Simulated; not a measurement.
Values for one crystal, relaxed and computed with plane-wave PAW r²SCAN; other levels are named.

```yaml
volume_per_atom: 11.38 Å³
electronic_character: metallic (no gap)
hill_bulk_and_shear_moduli: 213 and 107 GPa
Pressure derivative B′: 4.5
Formation energy from the elements (no fitted shifts): -0.47 eV/atom
mechanical_stability: stable (all eigenvalues of C positive)
Young's modulus: 274 GPa
```

Problem. Which compound is it?
A. Ti2Ga, P6_3/mmc (Ti on 2d, Ti on 2a, Ga on 2c)
B. SrMg2, P6_3/mmc (Sr on 4f, Mg on 6h, Mg on 2a)
C. TiNi3, P6_3/mmc (Ti on 2c, Ti on 2a, Ni on 6g, Ni on 6h)
D. ZrTi, P-6m2 (Zr on 1a, Ti on 1d)

Solution. C, TiNi3, P6_3/mmc (Ti on 2c, Ti on 2a, Ni on 6g, Ni on 6h)

The workflow started from a Materials Project entry (that database holds measured and hypothetical structures alike); the Crystallography Open Database files this formula in space group No. 194, but the cells were not matched. Its standing as an ambient phase is unchecked. The r²SCAN relaxation kept the symmetry of its start; whether a distortion lowers the energy is not shown. The run is not spin-polarised. As this level gives no gap, shear constants depend on the k-mesh and smearing (Fermi–Dirac, 0.1 eV here). The references are the lowest solids computed at this level, not always the standard phases.

Potentials: the later of the program's two PAW sets.
